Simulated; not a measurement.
Bi2S3:
Space group Pnma (No. 62); a = 11.1348 Å, b = 3.9795 Å, c = 10.9650 Å, α = β = γ = 90.00°

```json
[
 {"atom": "Bi", "site": "4c", "symmetry": ".m.", "x": "0.4947", "y": "0.2500", "z": "0.3248"},
 {"atom": "Bi", "site": "4c", "symmetry": ".m.", "x": "0.1667", "y": "0.2500", "z": "0.5314"},
 {"atom": "S", "site": "4c", "symmetry": ".m.", "x": "0.2816", "y": "0.2500", "z": "0.1956"},
 {"atom": "S", "site": "4c", "symmetry": ".m.", "x": "0.0504", "y": "0.7500", "z": "0.3706"},
 {"atom": "S", "site": "4c", "symmetry": ".m.", "x": "0.1224", "y": "0.2500", "z": "0.9425"}
]
```

Relaxed at zero pressure with the unnamed program at the PBE+D3(BJ) level (PAW).

**Question.** The volume is lowered by 6 % and shape and atoms relax at that volume. What pressure results, and how do the axes share the change?

**Answer.** 3.2 GPa; a -2.4 %, b -1.5 %, c -2.2 %; the energy rises by 13 meV/atom.

**Question.** The gap sampled on the k-mesh is 1.22 eV before. And after?

**Answer.** 1.10 eV.

**Question.** Give the new structure.

**Answer.** 
Space group Pnma (No. 62); a = 10.865 Å, b = 3.921 Å, c = 10.719 Å, α = β = γ = 90.00°

```tsv
atom	site	symmetry	x	y	z
Bi	4c	.m.	0.0032	0.2500	0.1763
Bi	4c	.m.	0.1735	0.2500	0.5295
S	4c	.m.	0.2784	0.2500	0.2000
S	4c	.m.	0.0512	0.7500	0.3709
S	4c	.m.	0.1237	0.2500	0.9413
```

The phase is kept; no other phase was compared at this pressure.

Symmetry was held in the PBE+D3(BJ) relaxation. Spin–orbit coupling is left out wherever it is not named.

Potentials: the later of the program's two PAW sets.
